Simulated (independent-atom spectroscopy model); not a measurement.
## X-ray reflectivity of In₂O₃ / Sn / Si

Model calculation of the specular X-ray reflectivity by Parratt recursion with Névot-Croce roughness and Henke factors; no beam divergence or background; θ is the grazing angle of incidence, not 2θ. Photon energy 10000 eV; layers from the top.

```csv
layer,density (g/cm³),thickness (nm),roughness of its top (nm)
In₂O₃,6.52,2.09,0.55
Sn,6.54,53.2,0.7
Si,2.33,substrate,0.83
```

| θ (°) | log₁₀ R |
| --- | --- |
| 0.06 | -0.01 |
| 0.07 | -0.01 |
| 0.08 | -0.02 |
| 0.09 | -0.02 |
| 0.1 | -0.02 |
| 0.11 | -0.02 |
| 0.12 | -0.03 |
| 0.13 | -0.03 |
| 0.14 | -0.03 |
| 0.15 | -0.04 |
| 0.16 | -0.04 |
| 0.17 | -0.04 |
| 0.18 | -0.05 |
| 0.19 | -0.06 |
| 0.2 | -0.06 |
| 0.21 | -0.07 |
| 0.22 | -0.08 |
| 0.23 | -0.09 |
| 0.24 | -0.11 |
| 0.25 | -0.13 |
| 0.26 | -0.17 |
| 0.27 | -0.25 |
| 0.28 | -0.42 |
| 0.29 | -0.56 |
| 0.3 | -0.79 |
| 0.31 | -0.86 |
| 0.32 | -0.89 |
| 0.33 | -1.15 |
| 0.34 | -1.26 |
| 0.35 | -1.15 |
| 0.36 | -1.22 |
| 0.37 | -1.51 |
| 0.38 | -1.64 |
| 0.39 | -1.46 |
| 0.4 | -1.44 |
| 0.41 | -1.63 |
| 0.42 | -1.94 |
| 0.43 | -1.89 |
| 0.44 | -1.70 |
| 0.45 | -1.70 |
| 0.46 | -1.90 |
| 0.47 | -2.21 |
| 0.48 | -2.19 |
| 0.49 | -1.97 |
| 0.5 | -1.92 |
| 0.51 | -2.06 |
| 0.52 | -2.36 |
| 0.53 | -2.51 |
| 0.54 | -2.29 |
| 0.55 | -2.15 |
| 0.56 | -2.19 |
| 0.57 | -2.41 |
| 0.58 | -2.71 |
| 0.59 | -2.66 |
| 0.6 | -2.43 |
| 0.61 | -2.35 |
| 0.62 | -2.45 |
| 0.63 | -2.71 |
| 0.64 | -2.96 |
| 0.65 | -2.81 |

The reflectivity stays below one half from 0.28° on. Away from its ends the grid shows 7 minima deeper than 0.02 in log₁₀ R, and log₁₀ R is -2.8 at 0.65°.
